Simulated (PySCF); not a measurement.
Data sheet of H2Mg (SMILES [MgH2])

```json
[
 {"quantity": "dipole moment", "value": "0.00 D", "level": "PBE0/def2-TZVPD, PySCF", "conditions": "[1]"},
 {"quantity": "dipole moment", "value": "0.00 D", "level": "ωB97X/def2-TZVPD, PySCF", "conditions": "[1]"},
 {"quantity": "highest occupied level", "value": "-7.21 eV", "level": "PBE0/def2-TZVPD, PySCF", "conditions": "[1]"},
 {"quantity": "highest occupied level", "value": "-9.63 eV", "level": "ωB97X/def2-TZVPD, PySCF", "conditions": "[1]"},
 {"quantity": "mean static polarisability", "value": "35.0 bohr³", "level": "PBE0/def2-TZVPD, PySCF", "conditions": "[1]"},
 {"quantity": "mean static polarisability", "value": "34.7 bohr³", "level": "ωB97X/def2-TZVPD, PySCF", "conditions": "[1]"},
 {"quantity": "orbital gap", "value": "6.55 eV", "level": "PBE0/def2-TZVPD, PySCF", "conditions": "[1]"},
 {"quantity": "orbital gap", "value": "10.40 eV", "level": "ωB97X/def2-TZVPD, PySCF", "conditions": "[1]"}
]
```

[1] gas phase, geometry PBE0-D3(BJ)/def2-TZVPD.

Read each number with its level of theory.
